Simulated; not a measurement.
Crystals of one structure type (bcc (W type)), relaxed and computed with plane-wave PAW PBEsol.

```json
[
 {"crystal": "Na", "a (Å)": "4.171", "spin order and moments (μB)": "not spin-polarised"},
 {"crystal": "V", "a (Å)": "2.958", "spin order and moments (μB)": "moments vanished"},
 {"crystal": "Cr", "a (Å)": "2.814", "spin order and moments (μB)": "moments vanished"},
 {"crystal": "Fe", "a (Å)": "2.785", "spin order and moments (μB)": "ferromagnetic; net 2.08 per atom; largest site about 2.1"},
 {"crystal": "Rb", "a (Å)": "?", "spin order and moments (μB)": "not spin-polarised"},
 {"crystal": "Ba", "a (Å)": "4.877", "spin order and moments (μB)": "not spin-polarised"},
 {"crystal": "Ta", "a (Å)": "3.281", "spin order and moments (μB)": "not spin-polarised"},
 {"crystal": "W", "a (Å)": "3.155", "spin order and moments (μB)": "not spin-polarised"}
]
```

Fill in the missing entries.


- Rb, a (Å): 5.573

Spin orders computed, not proven ground states: Fe, bcc (W type) ferromagnetic. Began spin-polarised and lost the moments: V, bcc (W type); Cr, bcc (W type). Cr ran in a one-atom cell, which cannot hold the antiferromagnetic order that real chromium has at low temperature, so its row is for the non-magnetic state. All cells were relaxed under the symmetry of their starts (and spin orders); stability against distortions was not tested throughout. Rows with no word on spin ran without spin polarisation. Scalar-relativistic: spin–orbit coupling is off unless named, which matters more the heavier the elements.

Potentials: the earlier of the program's two PAW sets. The files were generated under PBE; for other functionals the program regenerates the frozen cores, and for LDA and PBEsol the local potential too.
